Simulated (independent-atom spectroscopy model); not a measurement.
X-ray reflectivity of In / GaAs

Simulated: specular X-ray reflectivity by Parratt recursion with Névot-Croce roughness and Henke factors; no beam divergence or background; θ is the grazing angle of incidence, not 2θ. Photon energy 10000 eV; layers from the top.

```tsv
layer	density (g/cm³)	thickness (nm)	roughness of its top (nm)
In	6.89	33	0.54
GaAs	5.32	substrate	0.52
```

(θ (°), log₁₀ R): (0.070, -0.02), (0.090, -0.02), (0.110, -0.03), (0.130, -0.03), (0.150, -0.04), (0.170, -0.05), (0.190, -0.06), (0.210, -0.07), (0.230, -0.08), (0.250, -0.11), (0.270, -0.18), (0.290, -0.42), (0.310, -0.82), (0.330, -0.89), (0.350, -1.31), (0.370, -1.40), (0.390, -1.36), (0.410, -1.60), (0.430, -1.94), (0.450, -1.87), (0.470, -1.81), (0.490, -1.99), (0.510, -2.32), (0.530, -2.35), (0.550, -2.21), (0.570, -2.25), (0.590, -2.51), (0.610, -2.77), (0.630, -2.67), (0.650, -2.55), (0.670, -2.64), (0.690, -2.91), (0.710, -3.12), (0.730, -2.98), (0.750, -2.87), (0.770, -2.96), (0.790, -3.23), (0.810, -3.44), (0.830, -3.28), (0.850, -3.16), (0.870, -3.24), (0.890, -3.50), (0.910, -3.73), (0.930, -3.58), (0.950, -3.45), (0.970, -3.50), (0.990, -3.74), (1.010, -4.00), (1.030, -3.89), (1.050, -3.72), (1.070, -3.74), (1.090, -3.95), (1.110, -4.24), (1.130, -4.19), (1.150, -4.00), (1.170, -3.98), (1.190, -4.15), (1.210, -4.45), (1.230, -4.50), (1.250, -4.29)

The reflectivity stays below one half from 0.29° on. Away from its ends the grid shows 10 minima deeper than 0.02 in log₁₀ R, and log₁₀ R is -4.3 at 1.25°.
